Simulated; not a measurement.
Starting cell, hypothetical BiWN3 (space group R3c):

```
BiWN3
1.0
    2.84166     1.64063     4.78600
   -2.84166     1.64063     4.78600
    0.00000    -3.28127     4.78600
W Bi N
2 2 6
Direct
  0.73861   0.73861   0.73861
  0.23861   0.23861   0.23861
  0.50726   0.50726   0.50726
  0.00726   0.00726   0.00726
  0.40209   0.52745   0.95758
  0.95758   0.40209   0.52745
  0.52745   0.95758   0.40209
  0.02745   0.90209   0.45758
  0.45758   0.02745   0.90209
  0.90209   0.45758   0.02745
```

The atoms are displaced by Q × the pattern below (from a DFPT mode at Γ, largest move 1; Q in Å), at fixed cell.

```csv
atom,x,y,z
W1,0.000,0.000,-1.000
W2,0.000,0.000,1.000
Bi3,0.000,0.000,0.361
Bi4,0.000,0.000,-0.361
N5,0.385,0.023,0.420
N6,-0.213,0.322,0.420
N7,-0.173,-0.345,0.420
N8,0.385,-0.023,-0.420
N9,-0.173,0.345,-0.420
N10,-0.213,-0.322,-0.420
```

Method: PBE (plane waves to 420 eV, PAW, scalar-relativistic). k mesh 7×7×7 (Γ-centred), Fermi-Dirac smearing 0.05 eV. E stands for the smeared free energy. BiWN3 is run without spin polarisation. BiWN3 was placed on the given prototype; in this space group it isn't among the measured cells at hand, so it is a hypothetical phase, unless it forms under other conditions. BiWN3 was relaxed with its symmetry unable to fall. Spin-orbit coupling is left out, though Bi and W are heavy. ΔE is measured from the undisplaced structure.

```json
[
 {"Q (Å)": "-0.180", "ΔE (meV/cell)": "withheld"},
 {"Q (Å)": "-0.150", "ΔE (meV/cell)": "773"},
 {"Q (Å)": "-0.120", "ΔE (meV/cell)": "495"},
 {"Q (Å)": "-0.090", "ΔE (meV/cell)": "279"},
 {"Q (Å)": "-0.060", "ΔE (meV/cell)": "124"},
 {"Q (Å)": "-0.030", "ΔE (meV/cell)": "31"},
 {"Q (Å)": "0.000", "ΔE (meV/cell)": "0"},
 {"Q (Å)": "0.030", "ΔE (meV/cell)": "31"},
 {"Q (Å)": "0.060", "ΔE (meV/cell)": "124"},
 {"Q (Å)": "0.090", "ΔE (meV/cell)": "279"},
 {"Q (Å)": "0.120", "ΔE (meV/cell)": "495"},
 {"Q (Å)": "0.150", "ΔE (meV/cell)": "773"},
 {"Q (Å)": "0.180", "ΔE (meV/cell)": "withheld"}
]
```

**Question.** Fit an even polynomial form (powers 2, 4) to the given rows and predict ΔE at Q = -0.180.

**Answer.** Least squares on the 11 given rows: ΔE = (34460)·Q² + (-4588)·Q⁴, in meV/cell with Q in Å; root-mean-square residual 0.1 meV/cell. At -0.180 the fit gives 1112 meV/cell; the calculation gives 1112 meV/cell, the same to the digits shown. The quadratic term alone would give 1117 meV/cell.

(For displaced atoms, the force is minus the slope of the energy, and its curvature is a force constant, which sets phonon frequencies.)
